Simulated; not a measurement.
## How much do the gradients of Bi₂S₃ depend on the method?

Cell: a COD entry (perhaps calculated rather than measured), its atoms then relaxed with PBE in this cell.

Space group Pnma (No. 62); a = 11.3050, b = 3.9810, c = 11.1470 Å.

| site | Wyckoff | site symmetry | x | y | z |
| --- | --- | --- | --- | --- | --- |
| Bi1 | 4c | .m. | 0.5124 | 0.2500 | 0.1753 |
| Bi5 | 4c | .m. | 0.6626 | 0.7500 | 0.4684 |
| S9 | 4c | .m. | 0.6225 | 0.7500 | 0.0560 |
| S13 | 4c | .m. | 0.7163 | 0.2500 | 0.3071 |
| S17 | 4c | .m. | 0.4504 | 0.7500 | 0.3706 |

One atom of each set is listed.

First run. Level of theory: DFT, PBE, plane waves and PAW, scalar-relativistic, 420 eV cutoff, Γ-centred 3×7×3 k-points, Fermi–Dirac smearing 0.02 eV.

```
site  V_zz (10²¹ V/m²)     η
 Bi1             -7.07  1.00
 Bi5            -18.42  0.09
  S9             -8.67  0.13
 S13             -2.53  0.30
 S17              3.96  1.00
```

Second run. The same atoms and settings, except that the functional is r2SCAN and the cutoff is 500 eV.

Task: What does the second run give?

Result: 

```tsv
site	V_zz	η	change of V_zz
Bi1	8.25	0.97	–
Bi5	-21.0	0.08	-2.60
S9	-8.75	0.15	-0.08
S13	-2.69	0.16	-0.16
S17	4.31	0.89	+0.35
```

The largest change of V_zz along a kept axis is on Bi5, from -18.42 to -21.0. In per cent, |V_zz| changes by +14 on Bi, +1 to +9 on S (all sites that start above 0.5, bar those whose gradient vanishes or changes sign or whose main axis turns by over 40°). On Bi1 the largest principal value lies along another axis in the second run, so the two V_zz can't be compared directly.

Spin–orbit coupling is left out, which by the program's warning shifts gradients at and beside heavy atoms such as Bi by some per cent, and by up to a factor of two.

Time and hardware: of two timed runs behind this (inputs of 20 atoms), the shorter took 1.7 min of wall time and the longer 2.8 min, on 2 threads of Arm Neoverse V2. Launch command: `dft run input.yaml --threads 2 --pin off --max-ram 5120MiB --backend cpu --events-out ev --progress --plain --runs-dir out`. The hosts were shared with other jobs. The program was a development build.
